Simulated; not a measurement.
Two-dimensional strain map in ScC

The calculation used DFT PBEsol, scalar-relativistic, plane waves, PAW. The runs took a 420 eV cutoff, a Γ-centred 18×18×18 mesh and Gaussian smearing (0.15 eV). No spin polarisation. Energies are free energies at this smearing, counted from the undisturbed cell; pressure is positive in compression.

Reference structure (as given, not relaxed at this level; it stands at -5.2 GPa, and it needn't be the usual structure):

```
CELL_PARAMETERS angstrom
0.00000 2.34287 2.34287
2.34287 0.00000 2.34287
2.34287 2.34287 0.00000
ATOMIC_POSITIONS crystal
Sc 0.00000 0.00000 0.00000
C 0.50000 0.50000 0.50000
```

The cell is strained by p along both x and y and by q along z, fractional coordinates fixed. Points are written (p, q).

Energy above the undisturbed cell in meV/atom (a dash: not computed):

```
 p \ q  -0.080  -0.040  0.000  0.040  0.080
-0.080   333.6   226.1  181.0  178.6  204.2
-0.040   129.2       –   20.3      –   75.2
 0.000    64.0     4.6    0.0      –   88.4
 0.080   181.1       –  207.6      –  366.2
```

Pressure in GPa:

| p \ q | -0.080 | -0.040 | 0.000 | 0.040 | 0.080 |
| --- | --- | --- | --- | --- | --- |
| -0.080 | 53.9 | 40.6 | 30.7 | 23.6 | 18.5 |
| -0.040 | 28.3 | – | 9.1 | – | -0.6 |
| 0.000 | 11.0 | 1.6 | -5.2 | – | -13.1 |
| 0.080 | -7.9 | – | -19.9 | – | -25.4 |

Timing: 15 of the runs behind this (PBEsol single point; inputs of 2 atoms) took 3.2 to 12 s of wall time each (median 7.7 s), on one thread (processor not recorded). Launch command: `dft run input.yaml --threads 1 --pin off --max-ram 1228MiB --backend cpu --events-out ev --progress --plain --runs-dir out`. The program was a development build.
